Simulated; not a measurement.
## NaPt2: pressure against volume

NaPt2, Fd-3m, a = 7.478 Å. The structure is a COD entry; whether it is the stable form wasn't checked. The program: PBEsol, PAW, 420 eV, Γ-centred 8×8×8 mesh on 6 atoms, Gaussian smearing 0.10 eV; no spin polarisation. Symmetry fixes shape and atoms, so the cell is only scaled; pressure is positive in compression.

| V (Å³/atom) | P (GPa) |
| --- | --- |
| 15.334 | ? |
| 15.857 | 17.01 |
| 16.380 | 10.27 |
| 16.903 | 4.66 |
| 17.425 | 0.00 |
| 17.948 | -3.87 |
| 18.471 | -7.09 |
| 19.168 | -10.53 |

Question: Take V0 = 17.425 Å³/atom, fit the third-order Birch–Murnaghan form to the other rows, and predict the missing pressure.

Answer: With the Eulerian strain f = ½[(V0/V)^(2/3) − 1] and y = P/[3f(1 + 2f)^(5/2)], the form is the line y = B0 + 1.5 B0 (B0′ − 4) f. Rows (f, y): 0.03244, 149.4; 0.02105, 146.7; 0.01024, 144.2; -0.00976, 138.8; -0.01906, 136.6; -0.03079, 133.6. Means f = 0.0006867, y = 141.55; Σ(Δf)² = 0.003004, ΣΔfΔy = 0.7562; the slope is their ratio. y = 141.4 + 251.7 f GPa, so B0 = 141.4 GPa and B0′ = 4 + 2 × (251.7)/(3 × 141.4) = 5.19. At V = 15.334, f = 0.04448, y = 152.60 and P = 25.20 GPa. The run gave 25.10 GPa, so the fit is 0.10 GPa too high, a small miss on the scale of the series.

Spin–orbit coupling is left out, which can shift energies with elements as heavy as these.

Wall time of the runs with 6 atoms in the input, where recorded: PBEsol single point (7 runs), 3.7 to 9.9 s each; PBEsol cell relaxation, 39 s. They ran on one thread of various Arm Neoverse and Intel Xeon processors. This isn't a like-for-like benchmark. The hosts were shared, so the times are rough. The program was a development build.
